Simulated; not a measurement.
A decomposition energy, worked out: Cd3SeS2

Method: DFT PBE, scalar-relativistic, plane waves, PAW. Settings: cutoff 420 eV, Γ-centred meshes spaced at most about 0.3 Å⁻¹, and about 0.25 Å⁻¹ or finer for metals (2π included), Gaussian smearing. No spin polarisation.

Energies over the elements count from the elements' standard structures at the same level, with no fitted energy shifts.

All energies are static (0 K, no zero-point motion). No dispersion correction is applied, so the spacing and binding between layers, chains or molecules are poorly described (Cd3SeS2 P-4m2). The reference forms of S and Se are held partly by dispersion forces, which this level lacks.

A trial structure of Cd3SeS2 (reached from: Li3MnAs2 type (P-4m2); relaxed: space group P-4m2 (No. 115), a = 4.166 Å, c = 10.801 Å) has a formation energy of -0.242 eV/atom. At its composition the lowest mixture among the elements and 6 reference phases computed alike (others may be missing) consists of these:

```
       phase             source  ΔE_f (eV/atom)
CdS (P6_3mc)                COD          -0.660
CdSe (F-43m)  Materials Project          -0.633
```

Task: Write the balanced decomposition and find its energy per atom, per formula unit and per mole of formula units.

Result: Balancing Cd, Se and S gives Cd3SeS2 → 2 CdS + CdSe. The left side holds 6 atoms, and the products take 4/6 (CdS) and 2/6 (CdSe) of them. The mixture therefore lies at 4/6 × (-0.660) + 2/6 × (-0.633) = -0.651 eV/atom. The reaction energy is -0.651 − (-0.242) = -0.409 eV/atom. Times 6 atoms that is -2.454 eV per Cd3SeS2, and times 96.485 it is -237 kJ per mole of Cd3SeS2. Decomposition is downhill, so the trial structure is unstable against this mixture.
